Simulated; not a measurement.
# InSb2As3: balancing the decomposition

All numbers below come from DFT PBE, scalar-relativistic, plane waves, PAW. Settings: cutoff 420 eV, Γ-centred meshes spaced at most about 0.3 Å⁻¹, and about 0.25 Å⁻¹ or finer for metals (2π included), Gaussian smearing. No spin polarisation.

Formation energies are uncorrected and refer to the elements' standard structures at the same level.

Temperature and zero-point effects are left out. No dispersion correction is applied, so the spacing and binding between layers, chains or molecules are poorly described (InSb2As3 P4mm). Spin–orbit coupling, which can matter for Sb, is left out. The reference form of As is held partly by dispersion forces, which this level lacks.

A trial structure of InSb2As3 (reached from: Zr2As3Se type (P4mm); relaxed: space group P4mm (No. 99), a = 3.957 Å, c = 9.938 Å) has a formation energy of 0.242 eV/atom. At its composition the lowest mixture among the elements and 9 reference phases computed alike (others may be missing) consists of these:

```json
{"phase": "InAs (F-43m)", "source": "Materials Project", "ΔE_f (eV/atom)": "-0.244"}
{"phase": "SbAs (R3m)", "source": "Materials Project", "ΔE_f (eV/atom)": "-0.010"}
```

Task: Write the balanced decomposition and find its energy per atom, per formula unit and per mole of formula units.

Result: Balancing In, Sb and As gives InSb2As3 → InAs + 2 SbAs. The left side holds 6 atoms, and the products take 2/6 (InAs) and 4/6 (SbAs) of them. The mixture therefore lies at 2/6 × (-0.244) + 4/6 × (-0.010) = -0.088 eV/atom. The reaction energy is -0.088 − (0.242) = -0.330 eV/atom. Times 6 atoms that is -1.980 eV per InSb2As3, and times 96.485 it is -191 kJ per mole of InSb2As3. Decomposition is downhill, so the trial structure is unstable against this mixture.
